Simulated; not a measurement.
RbF (rock salt, Fm-3m), a = 5.7434 Å, b = 5.7434 Å, c = 5.7434 Å, α = 90.00°, β = 90.00°, γ = 90.00°; the cell used has 2 atoms.

Relaxed with PBE. Independent-particle spectrum: no excitons, no local fields, no scissors shift; 0.1 eV broadening; ε₁ of the summed bands alone.

### Question
Tabulate the dielectric function from the unnamed program at the PBE level (PAW).

### Answer


| E (eV) | ε₁ xx | ε₂ xx |
|---|---|---|
| 0.0 | 2.12 | 0.00 |
| 0.3 | 2.12 | 0.00 |
| 0.6 | 2.12 | 0.00 |
| 0.9 | 2.12 | 0.00 |
| 1.2 | 2.13 | 0.00 |
| 1.5 | 2.13 | 0.00 |
| 1.8 | 2.14 | 0.00 |
| 2.1 | 2.15 | 0.00 |
| 2.4 | 2.16 | 0.00 |
| 2.7 | 2.18 | 0.00 |
| 3.0 | 2.19 | 0.00 |
| 3.3 | 2.21 | 0.00 |
| 3.6 | 2.24 | 0.00 |
| 3.9 | 2.26 | 0.00 |
| 4.2 | 2.30 | 0.00 |
| 4.5 | 2.34 | 0.00 |
| 4.8 | 2.39 | 0.00 |
| 5.1 | 2.45 | 0.00 |
| 5.4 | 2.57 | 0.00 |
| 5.7 | 2.71 | 0.18 |
| 6.0 | 2.68 | 0.30 |
| 6.3 | 2.66 | 0.38 |
| 6.6 | 2.65 | 0.43 |
| 6.9 | 2.66 | 0.48 |
| 7.2 | 2.71 | 0.52 |
| 7.5 | 2.79 | 0.68 |
| 7.8 | 2.74 | 0.84 |
| 8.1 | 2.66 | 0.97 |
| 8.4 | 2.59 | 1.05 |
| 8.7 | 2.45 | 1.18 |
| 9.0 | 2.43 | 1.20 |
| 9.3 | 2.25 | 1.37 |
| 9.6 | 1.77 | 1.34 |
| 9.9 | 1.78 | 0.74 |
| 10.2 | 2.39 | 0.94 |
| 10.5 | 2.14 | 1.29 |
| 10.8 | 1.85 | 1.37 |
| 11.1 | 1.33 | 1.10 |
| 11.4 | 1.47 | 0.45 |
| 11.7 | 2.08 | 0.22 |
| 12.0 | 2.45 | 0.80 |

### Question
From ε at 5.8 eV (xx: 2.70 + 0.23i), find n, k, the normal reflectivity and the absorption coefficient.

### Answer
n = 1.64, k = 0.070, R = 6 %, α = 2kE/ħc = 41000 cm⁻¹.

With all bands, ε∞ without local fields is 2.20. DFPT, with local fields, gives 2.06.

The PBE relaxation kept the symmetry of its start; phonons on a q-mesh show no instability. Spin–orbit coupling is left out wherever it is not named.

Potentials: the later of the program's two PAW sets.
